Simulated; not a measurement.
CCl4 on the (110) surface of GaSb, space group F-43m (No. 216) (top face towards +c; held atoms: 1, 2, 3, 4, 5, 6, 7, 8), one molecule per 54.6 Å². Starting structure (upright, lowest atom Cl over a hollow Sb-Ga-Sb site; the molecule's atoms stand last):

```yaml
crystal:
  lattice:
    - [8.78770, 0.00000, 0.00000]
    - [0.00000, 6.21384, 0.00000]
    - [0.00000, 0.00000, 27.48017]
  atoms:
    - { symbol: Ga, position: [0.25000, 0.50000, 0.29112] }
    - { symbol: Ga, position: [0.75000, 0.50000, 0.29112] }
    - { symbol: Sb, position: [0.50000, 0.25000, 0.29112] }
    - { symbol: Sb, position: [0.00000, 0.25000, 0.29112] }
    - { symbol: Ga, position: [0.50000, 0.00000, 0.37106] }
    - { symbol: Ga, position: [0.00000, 0.00000, 0.37106] }
    - { symbol: Sb, position: [0.75000, 0.75000, 0.37106] }
    - { symbol: Sb, position: [0.25000, 0.75000, 0.37106] }
    - { symbol: Ga, position: [0.75000, 0.50596, 0.45605] }
    - { symbol: Ga, position: [0.25000, 0.50596, 0.45605] }
    - { symbol: Sb, position: [0.00000, 0.25719, 0.45088] }
    - { symbol: Sb, position: [0.50000, 0.25719, 0.45088] }
    - { symbol: Ga, position: [0.00000, 0.93999, 0.51533] }
    - { symbol: Ga, position: [0.50000, 0.93999, 0.51533] }
    - { symbol: Sb, position: [0.25000, 0.72584, 0.54103] }
    - { symbol: Sb, position: [0.75000, 0.72584, 0.54103] }
    - { symbol: Cl, position: [0.78130, 0.17144, 0.62100] }
    - { symbol: C, position: [0.96572, 0.28619, 0.62693] }
    - { symbol: Cl, position: [0.00000, 0.46389, 0.57742] }
    - { symbol: Cl, position: [0.97704, 0.43138, 0.68256] }
    - { symbol: Cl, position: [0.10453, 0.07801, 0.62674] }
```

Method: DFT PBE, scalar-relativistic, plane waves, PAW. Plane waves to 420 eV, a k mesh through Γ of 2×3×1 on the computed 21-atom cell and Gaussian smearing (0.10 eV); no spin polarisation. A dipole correction removes the field between periodic images along c.

E_ads is per molecule, from the clean relaxed slab and the free relaxed molecule; negative means bound; no zero-point or thermal terms, forces under 0.04 eV/Å, and the free molecule is spin-polarised where open-shell. Heights count from the highest slab atom.

Task: What does it relax to?

Result: E_ads = -0.09 eV; the molecule stays whole. Final structure after 22 steps:

```
CELL_PARAMETERS angstrom
8.78770 0.00000 0.00000
0.00000 6.21384 0.00000
0.00000 0.00000 27.48017
ATOMIC_POSITIONS crystal
Ga 0.25000 0.50000 0.29112
Ga 0.75000 0.50000 0.29112
Sb 0.50000 0.25000 0.29112
Sb 0.00000 0.25000 0.29112
Ga 0.50000 0.00000 0.37106
Ga 0.00000 0.00000 0.37106
Sb 0.75000 0.75000 0.37106
Sb 0.25000 0.75000 0.37106
Ga 0.74977 0.50708 0.45620
Ga 0.24975 0.50537 0.45585
Sb 0.99945 0.25773 0.45072
Sb 0.50005 0.25771 0.45070
Ga 0.99917 0.94225 0.51556
Ga 0.50136 0.94136 0.51528
Sb 0.25018 0.72824 0.54025
Sb 0.75008 0.72619 0.54133
Cl 0.81929 0.29587 0.68511
C 0.01814 0.24107 0.68579
Cl 0.10911 0.38899 0.63753
Cl 0.09674 0.32212 0.74262
Cl 0.04922 0.96071 0.67692
```

Each end is the local minimum that its start leads to. This functional has no dispersion correction, so weak binding is underestimated.

Cost: 6 runs of about 110 core-minutes in all, on Arm Neoverse V1 (shared hosts).